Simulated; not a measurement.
With PBEsol in a plane-wave PAW code, CdSe in the hexagonal phase (P6_3mc; Cd on 2a, Cd on 2b, Se on 2a, Se on 2b) relaxes to a = 4.301 Å, c = 14.044 Å. Cd on 2a has 4 nearest neighbours from 2.63 Å (tetrahedral); Cd on 2b has 4 nearest neighbours from 2.63 Å (tetrahedral); Se on 2a has 4 nearest neighbours from 2.63 Å (tetrahedral); Se on 2b has 4 nearest neighbours from 2.63 Å (tetrahedral). Its formation energy from the elements is -0.57 eV/atom, with no fitted shifts.

The Kohn–Sham gap is 0.51 eV (direct). The valence maximum lies at Γ and the conduction minimum at Γ. HSE06 on the same cell gives 1.58 eV. Gap from PBEsol with spin–orbit coupling: 0.39 eV. Electrons at the band edge weigh 0.051 mₑ (isotropic).

An equation-of-state fit gives a bulk modulus of 51.9 GPa. The relaxed-ion elastic constants in GPa are C11 = 73.8, C12 = 44.5, C13 = 37.3, C33 = 82.2, C44 = 13.1. The elastic constants imply a Debye temperature near 181 K.

A made-up cell: these elements were put on the sites of a structure type. Its sites differ from those of the usual phase in this space group: another stacking or structure type. The cell was relaxed with PBEsol under the symmetry of its start; whether a distortion lowers the energy is not shown. The references are the lowest solids computed at this level, not always the standard phases. Scalar-relativistic: spin–orbit coupling is off unless named, which matters more the heavier the elements.

Potentials: the later of the program's two PAW sets.
